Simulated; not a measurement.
One crystal and one scan (scan of one atom of the cell) at two levels, PBE-D3(BJ) (plane waves to 420 eV, PAW, scalar-relativistic) and r2SCAN+rVV10 (plane waves to 500 eV, PAW, scalar-relativistic), each from its own relaxed cell and on its own mesh. The cell shown is that of PBE-D3(BJ).

Relaxed TaS2 (CdI2 type):

```xyz
3
Lattice="3.3288 0.0000 0.0000 -1.6644 2.8828 0.0000 0.0000 0.0000 5.7855" Properties=species:S:1:pos:R:3 pbc="T T T"
Ta     0.0000     0.0000     0.0000
S      0.0000     1.9219     1.5448
S      1.6644     0.9609     4.2407
```

Scan: atom 3 (S, nearest neighbour Ta at 2.466 Å; its periodic images, 3.3 Å or more away, move with it) is displaced along Cartesian [110], direction (0.707, 0.707, 0.000) in Cartesian axes, by s. The other atoms stay.

The energy includes the smearing's −TS. Spin-orbit coupling is left out, though Ta is heavy. TaS2 is run without spin polarisation. TaS2 was relaxed with its symmetry unable to fall. (PBE-D3(BJ)) Left out: 2 of 11 points, with atoms too close for the PAW data. (r2SCAN+rVV10) Left out: 2 of 11 points, with atoms too close for the PAW data. With partly filled bands, energies and forces of such displacements shift with the k mesh and the smearing. Both scans cover s from -0.444 to 0.740 Å.

ΔE (meV/cell), each from the undisplaced structure of its own level:

```tsv
s (Å)	PBE-D3(BJ)	r2SCAN+rVV10
-0.444	769	770
-0.296	321	321
-0.148	75	75
0.000	0	0
0.148	67	67
0.296	252	251
0.444	533	533
0.592	877	withheld
0.740	1232	1251
```

### Question
Estimate the r2SCAN+rVV10 value at 0.592 from the PBE-D3(BJ) value there and the ratio of the two levels in the two nearest given rows on that side of the minimum.

### Answer
At 0.444 and 0.740 the ratio r2SCAN+rVV10/PBE-D3(BJ) averages 1.008, which gives 1.008 × 877 = 884 meV/cell. The calculation gives 884 meV/cell, +0.8 % against PBE-D3(BJ).

(For displaced atoms, the force is minus the slope of the energy, and its curvature is a force constant, which sets phonon frequencies.)
